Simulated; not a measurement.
HfC:
```
HfC
1.0
    0.00000     2.49800     2.49800
    2.49800     0.00000     2.49800
    2.49800     2.49800     0.00000
Hf C
1 1
Direct
  0.00000   0.00000   0.00000
  0.25000   0.25000   0.25000
```

Plane-wave PAW PBEsol gives a gap of 0.19 eV without spin–orbit coupling, maximum at W, minimum at W.

Q: What happens when spin–orbit coupling is switched on?

A: The gap drops by 0.11 eV, to 0.08 eV; maximum at X, minimum at W. The small gap may have closed and reopened with inverted band order, as semilocal functionals often give for heavy narrow-gap crystals.

Space group F-43m (zinc blende). The start of the workflow was typed in or built on a structure type; neither database checked (COD, Materials Project) lists it. It is not the phase usual at ambient conditions (space group No. 225). Symmetry was held in the PBEsol relaxation; whether a distortion lowers the energy is not shown. No spin polarisation was allowed.

Potentials: the earlier of the program's two PAW sets. The files were generated under PBE; for other functionals the program regenerates the frozen cores, and for LDA and PBEsol the local potential too.
